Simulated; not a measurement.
The relaxed structure here is a generated cell of TiSi2: the first start was made by placing the elements on the sites of a structure type, and the end was not matched to a known phase here, so it may be hypothetical. Known forms of TiSi2 include space group No. 63, 70.

A relaxed structure of TiSi2. Space group P6₃/mmc (No. 194), AFLOW prototype AB2_hP12_194_f_ah (C14, as in MgZn2). Calculation: PBE (plane waves to 420 eV, PAW, scalar-relativistic).

```cif
data_Si8Ti4
_chemical_formula_sum 'Ti4 Si8'
_space_group_name_H-M_alt 'P63/mmc'
_space_group_IT_number 194
_space_group_name_Hall '-P 6c 2c'
_cell_length_a 4.93239
_cell_length_b 4.93239
_cell_length_c 7.88061
_cell_angle_alpha 90.000
_cell_angle_beta 90.000
_cell_angle_gamma 120.000
loop_
_atom_site_label
_atom_site_type_symbol
_atom_site_symmetry_multiplicity
_atom_site_Wyckoff_symbol
_atom_site_fract_x
_atom_site_fract_y
_atom_site_fract_z
_atom_site_occupancy
Ti1 Ti 4 f 0.33333 0.66667 0.05916 1
Si1 Si 2 a 0.00000 0.00000 0.00000 1
Si2 Si 6 h 0.34578 0.17289 0.25000 1
```

Volume per atom: 13.84 Å³
Density: 4.16 g/cm³
Band gap: no gap (metallic)
Density of states at the Fermi level: about 0.63 states/eV/atom (0.05 eV Fermi–Dirac broadening, 9×9×5 k-mesh)
Shortest distances: Si–Si 2.37 Å; Si–Ti 2.80 Å; Ti–Ti 3.00 Å
k-mesh: 9×9×5

Band energies at high-symmetry points (eV from the Fermi level; labels of this space group; no spin-orbit coupling), from −5 eV up to 1.3 eV:

```json
[
 {"point": "Γ", "energies": "-4.98 -4.98 -4.73 -4.73 -4.57 -4.57 -3.66 -1.94 -1.94 -1.87 -1.65 -0.35 -0.31 0.27 0.27 0.78 0.78 1.07 1.07"},
 {"point": "M", "energies": "-4.47 -3.87 -3.32 -2.62 -2.47 -1.65 -1.46 -1.36 -1.22 -1.03 -0.95 -0.68 -0.67 -0.25 0.28 0.34 0.93 1.17 1.24"},
 {"point": "K", "energies": "-4.16 -4.07 -4.07 -3.76 -2.97 -2.97 -2.78 -1.73 -1.73 -0.97 -0.97 -0.69 -0.46 -0.46 -0.17 0.53 0.80 0.80"},
 {"point": "A", "energies": "-4.85 -4.85 -4.85 -4.85 -3.14 -3.14 -3.14 -3.14 -2.60 -2.60 -0.04 -0.04 0.45 0.45 0.45 0.45 0.52 0.52"},
 {"point": "L", "energies": "-4.70 -4.70 -3.63 -3.63 -2.43 -2.43 -1.74 -1.74 -0.94 -0.94 -0.81 -0.81 -0.35 -0.35 0.14 0.14 0.57 0.57 1.18 1.18"},
 {"point": "H", "energies": "-4.86 -4.86 -4.64 -4.64 -3.64 -3.64 -3.36 -3.36 -2.38 -2.38 -0.71 -0.71 -0.39 -0.39 -0.38 -0.38 -0.10 -0.10 0.87 0.87"}
]
```

No spin polarisation in the result.

The run could not lose the symmetry of its start, so the end can be a saddle point.
